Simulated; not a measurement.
# What DFT gives for YbIr$_{2}$

```yaml
crystal:
  lattice:
    - [0.00000, 3.69993, 3.69993]
    - [3.69993, 0.00000, 3.69993]
    - [3.69993, 3.69993, 0.00000]
  atoms:
    - { symbol: Yb, position: [0.00000, 0.00000, 0.00000] }
    - { symbol: Yb, position: [0.25000, 0.25000, 0.25000] }
    - { symbol: Ir, position: [0.62500, 0.62500, 0.62500] }
    - { symbol: Ir, position: [0.12500, 0.62500, 0.62500] }
    - { symbol: Ir, position: [0.62500, 0.62500, 0.12500] }
    - { symbol: Ir, position: [0.62500, 0.12500, 0.62500] }
```

Method: r2SCAN, no spin polarisation; PAW, plane waves to 500 eV, 6×6×6 Γ-centred mesh, cold occupations (width 0.0515 eV), atoms fixed.

Contacts: Ir–Ir at 2.62 Å: least valence density 0.52 e/Å³ and ELF 0.35 there. Yb–Ir at 3.07 Å: least valence density 0.20 e/Å³ and ELF 0.11 there. Yb–Yb at 3.20 Å: least valence density 0.09 e/Å³ and ELF 0.04 there. Both are smooth PAW fields, read partly inside the augmentation spheres.
Stress: The pressure is 8.6 GPa (compression positive), so with the atoms held at these fractions the cell would first expand.
Electronic structure: It is a metal, with about 26 states/eV a cell as the mean within 0.25 eV of the Fermi level, mostly Yb f (77 %) and Ir d (20 %).
Forces: The forces vanish by the symmetry of the sites.

Origin: a known structure type with other elements, at an estimated volume, so it need not be a known compound. Caveats: no spin polarisation, so a magnetic state may lie lower; f levels without a U or exact exchange are poorly placed.

The run behind this (6 atoms in its input) took 80 s on one thread (processor not recorded). The program was a development build.
